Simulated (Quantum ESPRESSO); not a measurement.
Field gradients of CsMgF3 from PBE PAW (JTH datasets; density from pw.x of a modified build of Quantum ESPRESSO, gradients reconstructed from it by a script), 22.5 Ha, k-mesh 5×5×5 through Γ:

```
CsMgF3
1.0
    4.20979     0.00000     0.00000
    0.00000     4.20979     0.00000
    0.00000     0.00000     4.33736
Cs Mg F
1 1 3
Direct
  0.00000   0.00000   0.00000
  0.50000   0.50000   0.50000
  0.00000   0.50000   0.50000
  0.50000   0.00000   0.50000
  0.50000   0.50000   0.00000
```
The cell was made here from a computed Materials Project entry: strained by +2 % along the cube axis and by -1 % across it, atoms relaxed (PBE without dispersion, pw.x of Quantum ESPRESSO, symmetry kept). The parent is CsMgF3 in Pm-3m; whether this form has been observed was not checked. Stability against distortions was not tested.

Vzz is the sum of three terms, each taken along its main axis: the smooth valence density, the ions (nucleus and frozen core) with the augmentation charges of all other spheres, and the all-electron minus smooth density in the atom's own sphere. The split hangs on the datasets.  Cores are frozen. Against all-electron runs on small test molecules, this scheme's |Vzz| missed by −6 to +4 % (−29 % in KF) on F. Cs, Mg had no test against all-electron runs. Spin–orbit coupling is left out, a limit on Cs.

```csv
site,smooth valence density,ions and other spheres,own sphere,Vzz (a.u.)
Cs (atom 1),0.001,-0.001,___,___
Mg (atom 2),0.036,-0.033,___,___
"F1 (atoms 3, 4)",-0.046,0.165,___,___
F2 (atom 5),-0.020,0.139,___,___
```

Some entries are withheld; supply them.


- Cs (atom 1), own sphere: 0.040
- Cs (atom 1), Vzz (a.u.): 0.040
- Mg (atom 2), own sphere: 0.055
- Mg (atom 2), Vzz (a.u.): 0.058
- F1 (atoms 3, 4), own sphere: 0.597
- F1 (atoms 3, 4), Vzz (a.u.): 0.716
- F2 (atom 5), own sphere: 0.609
- F2 (atom 5), Vzz (a.u.): 0.728
